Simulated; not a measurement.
# MgB: balancing the decomposition

Computed with an electronic-structure code, DFT PBE, scalar-relativistic, plane waves, PAW. All cells share a 420 eV cutoff and Γ-centred k meshes spaced at most about 0.3 Å⁻¹ (about 0.25 or finer for metals, 2π included). No spin polarisation.

Formation energies are uncorrected and refer to the elements' standard structures at the same level.

All energies are static (0 K, no zero-point motion).

A trial structure of MgB (reached from: close-packed layers stacked ABAB; relaxed: space group P-3m1 (No. 164), a = 3.062 Å, c = 6.784 Å) has a formation energy of 0.236 eV/atom. It holds B–B nets (shortest 1.79 Å). At its composition the lowest mixture among the elements and 3 reference phases computed alike (others may be missing) consists of these:

```csv
phase,source,ΔE_f (eV/atom)
Mg (solid),element,-0.002
MgB2 (P6/mmm),Materials Project,-0.131
```

The lowest database cell of Mg (-0.002) lies slightly below the reference, hence the non-zero entry.

Problem. Write the balanced decomposition and find its energy per atom, per formula unit and per mole of formula units.

Solution. Balancing Mg and B gives 2 MgB → Mg + MgB2. The left side holds 4 atoms, and the products take 1/4 (Mg) and 3/4 (MgB2) of them. The mixture therefore lies at 1/4 × (-0.002) + 3/4 × (-0.131) = -0.099 eV/atom. The reaction energy is -0.099 − (0.236) = -0.335 eV/atom. Times 2 atoms that is -0.670 eV per MgB, and times 96.485 it is -65 kJ per mole of MgB. Decomposition is downhill, so the trial structure is unstable against this mixture.
